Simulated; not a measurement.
# YB₆: a bulk modulus from differences

The cell was found by a structure search, and a cell as deposited in COD relaxes into it.

These are results of an electronic-structure code, DFT PBE, scalar-relativistic, plane waves, PAW, not measurements. The final run on the 7-atom cell used 420 eV, a Γ-centred 8×8×8 mesh, 0.10 eV smearing and no spin polarisation.

Space group Pm-3m (No. 221). a = 4.098 Å, b = 4.098 Å, c = 4.098 Å, α = 90.00°, β = 90.00°, γ = 90.00°
```csv
atom,site,symmetry,x,y,z
Y,1a,m-3m,0.0000,0.0000,0.0000
B,6f,4m.m,0.5000,0.5000,0.1989
```

The cell was set to several volumes, with shape and atoms relaxed at each where symmetry leaves them free. Pressure is positive in compression, and energies count from the lowest row. No row has a gap on its mesh.

```
row  V (Å³/atom)  P (GPa)  ΔE (meV/atom)
  1        8.649    27.64           92.2
  2        8.944    19.21           49.3
  3        9.239        ?              ?
  4        9.534     5.53            5.0
  5        9.829    -0.01            0.0
  6       10.123    -4.83            4.6
  7       10.418    -9.04           17.4
  8       10.811   -13.81           45.7
```

Task: Find B = −V·ΔP/ΔV from rows 4 and 6 and from rows 1 and 2, and from the two its slope B′ and its value B0 at zero pressure.

Result: Rows 4 and 6 give −(9.534 + 10.123)/2 × (-4.83 − (5.53))/(10.123 − 9.534) = 172.9 GPa at a mean pressure of 0.35 GPa. Rows 1 and 2 give −(8.649 + 8.944)/2 × (19.21 − (27.64))/(8.944 − 8.649) = 251.4 GPa at a mean pressure of 23.43 GPa. So B′ = (251.4 − 172.9)/(23.43 − (0.35)) = 3.40 and B0 = 172.9 − 3.40 × (0.35) = 171.7 GPa. A third-order Birch–Murnaghan fit to all the energies gives B0 = 172.2 GPa and B′ = 3.6.

Task: Estimate the pressure and energy of row 3.

Result: From row 5, V0 = 9.829 × (1 + (-0.01)/171.7) = 9.828 Å³/atom. Murnaghan's form P = (B0/B′)·[(V0/V)^B′ − 1] gives (171.7/3.40) × [(9.828/9.239)^3.40 − 1] = 11.81 GPa; the computed pressure is 11.89 GPa, so the estimate is off by -0.08 GPa. The work of compression from row 4, with the mean of the two pressures, gives ΔE = 5.0 + (11.81 + 5.53)/2 × (9.534 − 9.239)/160.2 × 1000 = 21.0 meV/atom (1 eV/Å³ = 160.2 GPa); the computed value is 20.9 meV/atom.

The cell is a metal run without spin; a magnetic state may lie lower. All volumes keep the k mesh of the relaxed cell. A later test with randomly moved atoms came back to the same energy, though modes that don't fit the test's cell weren't probed.

Wall times with 7 atoms in the input, where recorded: PBE relaxation (7 runs), 10 to 13 s each; PBE cell relaxation (4 runs), 13 to 91 s each. They ran on one thread of Arm Neoverse V1. Launch command: `dft run input.yaml --threads 1 --pin off --max-ram 2560MiB --backend cpu --events-out ev --progress --plain --runs-dir out`. The times give a sense of scale, and aren't a controlled comparison. The hosts were shared, and the program was a development build.
